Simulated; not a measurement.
SiS2 (Ibam), relaxed with PBE+D3(BJ) (plane waves, PAW): a = 5.407 Å, b = 9.563 Å, c = 5.527 Å, α = β = γ = 90.00°.

* **gap (eV)**: 2.61
* **ΔH_f (eV/atom)**: -0.66

Question: The same phase is relaxed and computed with r²SCAN in the same code. What are the cell and these values now?

Answer: a = 5.800 Å, b = 9.906 Å, c = 5.545 Å, α = 90.00°, β = 90.00°, γ = 90.00°.

gap (eV): 3.30
ΔH_f (eV/atom): -0.76

Weakly bound layers, chains or molecules computed without a dispersion correction, so cells and soft constants are ill determined: SiS2, Ibam (Si on 4a, S on 8j) with r²SCAN. All cells were relaxed under the symmetry of their starts (and spin orders); stability against distortions was not tested throughout.

Potentials: the later of the program's two PAW sets.

The program is a plane-wave DFT code.

Formation energies count from the lowest solids of the elements computed at the same level, not from gases.
